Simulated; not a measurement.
Ti2N (anti-rutile), relaxed with PBE (plane waves, PAW): a = b = 4.953 Å, c = 3.033 Å, α = β = γ = 90.00°.

```
Property              Result
--------------------  ------
ΔH_f (eV/atom)         -1.31
B₀ by P(V) fit (GPa)     202
```

The same phase is relaxed and computed with r²SCAN in the same code. What are the cell and these values now?

a = 4.9348 Å, b = 4.9348 Å, c = 3.0229 Å, α = 90.00°, β = 90.00°, γ = 90.00°.

- ΔH_f (eV/atom) = -1.45
- B₀ by P(V) fit (GPa) = 215

Standing as an ambient phase not checked: Ti2N, anti-rutile. All cells were relaxed under the symmetry of their starts (and spin orders); stability against distortions was not tested throughout. Rows with no word on spin ran without spin polarisation.

Potentials: the later of the program's two PAW sets.

The program is a plane-wave DFT code.

Formation energies count from the lowest solids of the elements computed at the same level, not from gases.
